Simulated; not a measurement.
In DFT-PBE with PAW potentials, LaS in the rock salt structure (Fm-3m) relaxes to a = 5.882 Å. S has 6 nearest neighbours from 2.94 Å (octahedral); La has 6 nearest neighbours from 2.94 Å (octahedral). Its formation energy from the elements is -2.17 eV/atom, with no fitted shifts.

Electronic character: metallic (no gap).

The bulk modulus is 80.2 GPa.

The workflow started from an entry of the Crystallography Open Database (COD). Its standing as an ambient phase is unchecked. The PBE relaxation kept the symmetry of its start; its stability against distortions is not shown here. With an odd number of electrons in the cell and no spin polarisation, the count alone makes it a metal. The references are the lowest solids computed at this level, not always the standard phases. Spin–orbit coupling is left out wherever it is not named.

Potentials: the later of the program's two PAW sets.
